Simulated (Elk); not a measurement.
**Compton profiles of AlOs (Pm-3m)**

```xyz
2
Lattice="2.9979 0.0000 0.0000 0.0000 2.9979 0.0000 0.0000 0.0000 2.9979" Properties=species:S:1:pos:R:3 pbc="T T T"
Al    0.0000    0.0000    0.0000
Os    1.4990    1.4990    1.4990
```

Level of theory, where no other is named: PBEsol, all-electron APW+lo in Elk 11.2.3 with local patches, scalar-relativistic. k mesh 10×10×10, Fermi-Dirac smearing of 0.054 eV, RKmax 7.5. Cell and positions are as listed in the database, not relaxed. This phase needn't be the one found at ambient conditions.

The momentum density of the 39 electrons in bands (cores left out) is summed up to 8 bohr⁻¹ and integrated over planes: J(p) = ∬ ρ(p) d²p⊥, in electrons a cell per bohr⁻¹, impulse approximation, no correlation correction.

(1) What are the directional profiles (Cartesian directions)?

(2) How many electrons have |p| along the first direction under 4 bohr⁻¹?

Results:

(1) 

```tsv
p (bohr⁻¹)	J[100]	J[110]	J[111]
0.00	9.253	9.187	9.698
0.25	9.177	9.210	9.089
0.50	8.170	8.471	8.304
0.75	7.119	7.020	7.113
1.00	5.852	5.689	5.629
1.25	4.642	4.610	4.556
1.50	3.591	3.464	3.538
1.75	2.705	2.857	2.900
2.00	2.377	2.412	2.336
2.25	2.005	1.956	1.944
2.50	1.729	1.676	1.695
2.75	1.434	1.479	1.480
3.00	1.283	1.294	1.308
3.25	1.163	1.162	1.163
3.50	1.061	1.059	1.053
3.75	0.964	0.962	0.962
4.00	0.874	0.873	0.873
```

(2) Twice the area under J[100] is 29.17 (the cutoff trims the planes, and the coarse grid in p adds an error of a per cent or so) of 39; the rest lies at higher momentum, in the tails that orthogonality to the cores and any tightly bound shells give, or beyond the cutoff.

Limits of these numbers: no spin-orbit coupling on heavy atoms; this read-out of Elk was held against a second program or published values on a few crystals only; momentum cutoff trims the tails of tight shells; anisotropy of a metal carries mesh noise.

Timing: the Elk run behind this (2 atoms in its input, one SCF iteration) took 62 s of wall time on one thread of Arm Neoverse V2. Launch command: `OMP_NUM_THREADS=1 elk`. The host was shared with other jobs, which can slow a run.
